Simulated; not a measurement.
Input:

Input:
```yaml
crystal:
  lattice:
    - [11.5359771351, 0.0, 0.0]
    - [0.0, 3.9558516768, 0.0]
    - [0.0, 0.0, 11.2147004932]
  atoms:
    - { symbol: Sb, position: [0.9803781879, 0.25, 0.1715073884] }
    - { symbol: Sb, position: [0.4803781879, 0.25, 0.3284926116] }
    - { symbol: Sb, position: [0.0196218121, 0.75, 0.8284926116] }
    - { symbol: Sb, position: [0.5196218121, 0.75, 0.6715073884] }
    - { symbol: Sb, position: [0.6526136762, 0.25, 0.9617770859] }
    - { symbol: Sb, position: [0.1526136762, 0.25, 0.5382229141] }
    - { symbol: Sb, position: [0.3473863238, 0.75, 0.0382229141] }
    - { symbol: Sb, position: [0.8473863238, 0.75, 0.4617770859] }
    - { symbol: Se, position: [0.2833214258, 0.25, 0.1977170892] }
    - { symbol: Se, position: [0.7833214258, 0.25, 0.3022829108] }
    - { symbol: Se, position: [0.7166785742, 0.75, 0.8022829108] }
    - { symbol: Se, position: [0.2166785742, 0.75, 0.6977170892] }
    - { symbol: Se, position: [0.4449366439, 0.25, 0.8672651664] }
    - { symbol: Se, position: [0.9449366439, 0.25, 0.6327348336] }
    - { symbol: Se, position: [0.5550633561, 0.75, 0.1327348336] }
    - { symbol: Se, position: [0.0550633561, 0.75, 0.3672651664] }
    - { symbol: Se, position: [0.6293676346, 0.25, 0.5533668298] }
    - { symbol: Se, position: [0.1293676346, 0.25, 0.9466331702] }
    - { symbol: Se, position: [0.3706323654, 0.75, 0.4466331702] }
    - { symbol: Se, position: [0.8706323654, 0.75, 0.0533668298] }
kpoints:
  mp_grid: { grid: [3, 7, 3] }
  band_path:
    path:
      - [[0.0, 0.0, 0.0], [0.5, 0.0, 0.0], [0.5, 0.5, 0.0], [0.0, 0.5, 0.0], [0.0, 0.0, 0.0], [0.0, 0.0, 0.5], [0.5, 0.0, 0.5], [0.5, 0.5, 0.5], [0.0, 0.5, 0.5], [0.0, 0.0, 0.5]]  # Γ-X-S-Y-Γ-Z-U-R-T-Z
      - [[0.5, 0.0, 0.0], [0.5, 0.0, 0.5]]  # X-U
      - [[0.0, 0.5, 0.0], [0.0, 0.5, 0.5]]  # Y-T
      - [[0.5, 0.5, 0.0], [0.5, 0.5, 0.5]]  # S-R
      - [VBM, CBM]
    npoints: 5
basis: { xc_grid: 2 }
hamiltonian:
  xc: lda
  pseudopotentials: { kind: paw }
scf:
  n_extra_bands: 40
  convergence: { dr2_threshold: 0.0000000001 }
  occupations: { method: fixed }
checkpoint: { write: static.run }
output:
  forces: true
  stress: true
  eigenvalues: true
  cutoff_correction: 700 eV
  dos:
    e_range: [-15.0, 12.0]
    de: 0.05
    nscf_kmesh: { grid: [4, 11, 4] }
    projected: { site_lists: { cell: [Sb, Se] } }
```

Output (shortened):

```
Pseudopotential: Sb, paw, valence charge 15
Pseudopotential: Se, paw, valence charge 16
Functional definition: SPW92
Crystal: 20 atoms, lattice volume = 511.779 Å³
Basis set: ecut = 420 eV, 10031 PW (Γ), exchange–correlation on 160×54×150 points (8 copies of the dense FFT grid, shifted against one another)
Bands: 196, of which v1, the nominal top of the filled ones, is band 156 counted from 1 (155 counted from 0)
Symmetry: 8 space group operations
Space group: Pnma (ITA 62), of the structure as read, at distance tolerance 8.0e-5 Å
k-points: 16 of 63
SCF iter   1: F=—  HF=-115290.636682 eV  |F-HF|=—  |Δ(HF+E_count)|=         —  Δρ=5.66e-3  dr2=9.99e-2  ethr=1.77e-3  ⟨swp⟩=5.0  Hψ=9697  notcnv=0  defer=596
preconditioner: auto → Resta (q_TF=auto, 2.512 Å⁻¹)
SCF iter   2: F=—  HF=-115290.598361 eV  |F-HF|=—  |Δ(HF+E_count)|=   3.83e-2  Δρ=3.02e-3  dr2=2.31e-2  ethr=3.20e-5  ⟨swp⟩=2.0  Hψ=3809  notcnv=0  defer=606
SCF iter   3: F=—  HF=-115290.591005 eV  |F-HF|=—  |Δ(HF+E_count)|=   7.36e-3  Δρ=4.23e-4  dr2=1.35e-3  ethr=7.41e-6  ⟨swp⟩=2.0  Hψ=4157  notcnv=0  defer=608
SCF iter   4: F=—  HF=-115290.590607 eV  |F-HF|=—  |Δ(HF+E_count)|=   3.99e-4  Δρ=1.51e-4  dr2=1.46e-4  ethr=4.33e-7  ⟨swp⟩=2.0  Hψ=4637  notcnv=0  defer=602
SCF iter   5: F=—  HF=-115290.590575 eV  |F-HF|=—  |Δ(HF+E_count)|=   3.17e-5  Δρ=4.60e-5  dr2=2.29e-5  ethr=4.68e-8  ⟨swp⟩=2.0  Hψ=4573  notcnv=0  defer=547
SCF iter   6: F=—  HF=-115290.590523 eV  |F-HF|=—  |Δ(HF+E_count)|=   5.16e-5  Δρ=1.62e-5  dr2=1.59e-6  ethr=7.33e-9  ⟨swp⟩=2.0  Hψ=4957  notcnv=0  defer=547
SCF iter   7: F=—  HF=-115290.590523 eV  |F-HF|=—  |Δ(HF+E_count)|=   4.09e-8  Δρ=5.97e-6  dr2=2.66e-7  ethr=5.08e-10  ⟨swp⟩=2.0  Hψ=4957  notcnv=0  defer=547
SCF iter   8: F=—  HF=-115290.590523 eV  |F-HF|=—  |Δ(HF+E_count)|=   5.62e-8  Δρ=1.89e-6  dr2=3.63e-8  ethr=8.52e-11  ⟨swp⟩=2.0  Hψ=4957  notcnv=0  defer=547
SCF iter  11: F=-115290.590523 eV  HF=-115290.590523 eV  |F-HF|=1.46e-11  |Δ(HF+E_count)|=  1.16e-10  Δρ=8.53e-8  dr2=4.44e-11  ethr=1.00e-12  ⟨swp⟩=15.1  Hψ=20194  notcnv=0
SCF 1 converged in 11 iterations: F = -115290.590523 eV  dr2 = 4.44e-11
NSCF: frozen V_eff on 64 k-points
NSCF: frozen V_eff on 64 k-points
NSCF: frozen V_eff on 64 k-points
NSCF: frozen V_eff on 64 k-points
NSCF: frozen V_eff on 46 k-points
NSCF: frozen V_eff on 19 k-points
NSCF: frozen V_eff on 52 k-points
NSCF: frozen V_eff on 28 k-points
NSCF: frozen V_eff on 31 k-points
NSCF: frozen V_eff on 30 k-points
NSCF: frozen V_eff on 31 k-points
NSCF: frozen V_eff on 19 k-points
NSCF: frozen V_eff on 17 k-points
NSCF: frozen V_eff on 5 k-points
NSCF: frozen V_eff on 17 k-points
NSCF: frozen V_eff on 70 k-points
NSCF: frozen V_eff on 54 k-points
SCF converged after 11 iterations
Free energy (F): -115290.590523 eV
Harris-Foulkes:  -115290.590523 eV  (|F-HF|=1.46e-11)
Internal energy: -115290.590523 eV  (E = F + TS)
E sigma→0 (E₀):  -115290.590523 eV
Estimated correction to a cutoff of 700 eV: -0.029139 eV
Fermi energy:    9.026187 eV
--- Per-component energies (eV) ---
  E_band       = -5841.266427
  E_kinetic    = 3097.220407
  E_local      = -41305.862073  (includes V_loc(G=0)·N_el)
  E_nonlocal   = -4143.047123
  E_hartree    = 19929.585389
  E_xc         = -2352.058119
  E_vxc        = -1967.536038  (∫ρ·V_xc dr)
  E_paw        = -57325.392349  (= ΣΔE_a)
  E_vpaw       = -1381.204836  (= ΣTr[D̂ρ^β])
  E_aug_tail   = -0.007338  (compensation charges beyond the density's cutoff)
  E_ewald      = -33222.108253
  E_core_change = 31.078935  (= ΣΔE_core)
  E_smearing   =  0.000000  (= −TS)
  E_closure    =  0.000000  (closes the sum)
  Σ components = -115290.590523   (vs F -115290.590523, Δ=0.00e0)
  [band-id]    e_kinetic+e_local+e_nonlocal+2·e_hartree+e_vxc+e_vpaw+e_augmentation_tail = -5841.266224   (vs E_band -5841.266427, Δ=2.03e-4)
--- Forces (eV/Å), atoms counted from 1 ---
  atom   1  Sb    -0.00046851     0.00000000    -0.00027695
  atom   2  Sb    -0.00046851     0.00000000     0.00027695
  atom   3  Sb     0.00046851     0.00000000     0.00027695
  atom   4  Sb     0.00046851     0.00000000    -0.00027695
  atom   5  Sb     0.00045491     0.00000000    -0.00061005
  atom   6  Sb     0.00045491     0.00000000     0.00061005
  atom   7  Sb    -0.00045491     0.00000000     0.00061005
  atom   8  Sb    -0.00045491     0.00000000    -0.00061005
  atom   9  Se     0.00029472     0.00000000    -0.00051942
  atom  10  Se     0.00029472     0.00000000     0.00051942
  atom  11  Se    -0.00029472     0.00000000     0.00051942
  atom  12  Se    -0.00029472     0.00000000    -0.00051942
  atom  13  Se     0.00009324     0.00000000     0.00023938
  atom  14  Se     0.00009324     0.00000000    -0.00023938
  atom  15  Se    -0.00009324     0.00000000    -0.00023938
  atom  16  Se    -0.00009324     0.00000000     0.00023938
  atom  17  Se    -0.00024296     0.00000000     0.00038242
  atom  18  Se    -0.00024296     0.00000000    -0.00038242
  atom  19  Se     0.00024296     0.00000000    -0.00038242
  atom  20  Se     0.00024296     0.00000000     0.00038242
  max |Σ_I F_I| component: 2.60e-18 eV/Å
--- Stress (GPa, compression-positive) ---
       -0.000862       0.000000       0.000000
        0.000000      -0.004870       0.000000
        0.000000       0.000000      -0.001481
  P = ⅓ Tr σ = -0.0024 GPa (-0.024 kbar)
--- Band table (eV; the first three rows and the last of 16) ---
  k-point 0: bands = ["-38.4951", "-38.4951", "-38.4951", "-38.4951", "-38.4931", "-38.4931", "-38.4931", "-38.4931", "-38.4867", "-38.4867", "-38.4866", "-38.4866", "-38.4784", "-38.4784", "-38.4784", "-38.4784", "-38.4769", "-38.4769", "-38.4766", …
  k-point 1: bands = ["-38.4951", "-38.4951", "-38.4951", "-38.4951", "-38.4931", "-38.4931", "-38.4931", "-38.4931", "-38.4867", "-38.4867", "-38.4866", "-38.4866", "-38.4784", "-38.4784", "-38.4784", "-38.4784", "-38.4769", "-38.4769", "-38.4766", …
  k-point 2: bands = ["-38.4951", "-38.4951", "-38.4951", "-38.4951", "-38.4931", "-38.4931", "-38.4931", "-38.4931", "-38.4867", "-38.4867", "-38.4866", "-38.4866", "-38.4784", "-38.4784", "-38.4784", "-38.4784", "-38.4769", "-38.4769", "-38.4766", …
  k-point 15: bands = ["-38.4949", "-38.4949", "-38.4949", "-38.4949", "-38.4931", "-38.4931", "-38.4931", "-38.4931", "-38.4866", "-38.4866", "-38.4866", "-38.4866", "-38.4784", "-38.4784", "-38.4784", "-38.4784", "-38.4768", "-38.4768", "-38.4767", …
```

Cost: around 60 core-minutes (rough) on shared cores.

The LDA relaxation kept the symmetry of its start; of distortions, only those at the zone centre were tested. A crystal of weakly bound chains computed without a dispersion correction: the cell and the soft elastic constants depend strongly on that. Scalar-relativistic: spin–orbit coupling is off unless named, which matters more the heavier the elements.

Potentials: the later of the program's two PAW sets.

The program is a plane-wave DFT code.
